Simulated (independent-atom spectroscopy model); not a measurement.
**X-ray reflectivity of Hf / Ga₂O₃ / IrO₂ / Si**

Model calculation of the specular X-ray reflectivity by Parratt recursion with Névot-Croce roughness and Henke factors; no beam divergence or background; θ is the grazing angle of incidence, not 2θ. Photon energy 10000 eV; layers from the top.

```
layer  density (g/cm³)  thickness (nm)  roughness of its top (nm)
   Hf            11.34            3.52                       0.65
Ga₂O₃             5.87            6.33                       0.72
 IrO₂            11.04            10.3                       0.12
   Si             2.33       substrate                       0.38
```

(θ (°), log₁₀ R): (0.090, -0.04), (0.130, -0.06), (0.170, -0.08), (0.210, -0.11), (0.250, -0.16), (0.290, -0.28), (0.330, -0.99), (0.370, -0.62), (0.410, -0.70), (0.450, -1.32), (0.490, -1.53), (0.530, -1.38), (0.570, -1.79), (0.610, -4.09), (0.650, -2.13), (0.690, -1.93), (0.730, -2.23), (0.770, -2.88), (0.810, -2.62), (0.850, -2.45), (0.890, -2.69), (0.930, -3.37), (0.970, -3.45), (1.010, -3.20), (1.050, -3.47), (1.090, -4.65), (1.130, -3.74), (1.170, -3.38), (1.210, -3.48), (1.250, -3.86), (1.290, -3.94), (1.330, -3.78), (1.370, -3.93), (1.410, -4.58), (1.450, -4.54), (1.490, -3.98), (1.530, -3.87), (1.570, -4.05), (1.610, -4.39), (1.650, -4.58)

The reflectivity stays below one half from 0.33° on. Away from its ends the grid shows 8 minima deeper than 0.02 in log₁₀ R, and log₁₀ R is -4.6 at 1.65°.
